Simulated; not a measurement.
Eu:
```
Eu
1.0
   -2.19181     2.19181     2.19181
    2.19181    -2.19181     2.19181
    2.19181     2.19181    -2.19181
Eu
1
Cartesian
  0.00000   0.00000   0.00000
```
Starting moments (μB, in the order of the atoms Eu): 7.3.

Relaxed with PBE.

### Question
Which orbitals make up the states near the Fermi level at the PBE level (PAW)?

### Answer
Within 0.5 eV of the Fermi level: Eu 4f 78 %, Eu 5d 19 %. The 4f share comes from a narrow occupied peak about 0.5 eV below the Fermi level, which the window's edge cuts through, so it depends strongly on the window. At the Fermi level itself the states are mostly Eu 5d. Projections are on Löwdin-orthogonalised atomic valence shells; empty p or d shells of many metals are not among them.

### Question
Tabulate the density of states.

### Answer
States/eV per cell of 1 atom, in 0.25 eV bins, energy from the Fermi level.

```csv
E (eV),total,Eu 4f,Eu 5d,Eu 6s
-4.45,0.00,0.00,0.00,0.00
-4.20,0.03,0.00,0.00,0.03
-3.95,0.05,0.00,0.00,0.05
-3.70,0.07,0.00,0.00,0.07
-3.45,0.12,0.00,0.01,0.10
-3.20,0.16,0.00,0.01,0.14
-2.95,0.20,0.00,0.02,0.16
-2.70,0.24,0.00,0.04,0.19
-2.45,0.29,0.00,0.07,0.21
-2.20,0.35,0.00,0.11,0.23
-1.95,0.44,0.00,0.17,0.25
-1.70,0.63,0.01,0.33,0.27
-1.45,0.72,0.02,0.42,0.26
-1.20,0.80,0.04,0.49,0.24
-0.95,1.39,0.16,0.96,0.22
-0.70,2.70,1.70,0.82,0.16
-0.45,25.82,24.80,0.80,0.15
-0.20,1.61,0.65,0.82,0.10
0.05,1.48,0.17,1.21,0.05
0.30,1.87,0.15,1.59,0.04
0.55,1.93,0.11,1.59,0.08
0.80,1.96,0.08,1.63,0.09
1.05,2.29,0.07,2.04,0.06
1.30,2.26,0.07,1.89,0.12
1.55,1.66,0.06,1.43,0.07
1.80,1.03,0.05,0.93,0.03
2.05,0.82,0.05,0.73,0.02
2.30,0.93,0.05,0.82,0.03
2.55,0.91,0.05,0.80,0.03
2.80,1.09,0.10,0.92,0.04
3.05,1.43,0.18,1.16,0.04
3.30,1.73,0.31,1.33,0.03
3.55,2.14,0.63,1.38,0.05
3.80,3.82,2.05,1.45,0.19
4.05,9.36,6.45,2.39,0.29
4.30,15.13,13.75,1.04,0.14
4.55,3.37,2.22,0.93,0.09
4.80,2.36,0.93,1.24,0.09
```

Space group Im-3m (bcc (W type)). The PBE relaxation kept the symmetry of its start. The final state is ferromagnetic, chosen from 3 collinear starts compared on coarse meshes (ties went to the first, and starts can fall back to one state), not a proven ground state. Textbook magnetic order: helical. The 4f shell is in the valence, and the state reached may lie above the lowest one. No Hubbard U is applied. Spin–orbit coupling is left out wherever it is not named.

Potentials: the later of the program's two PAW sets.
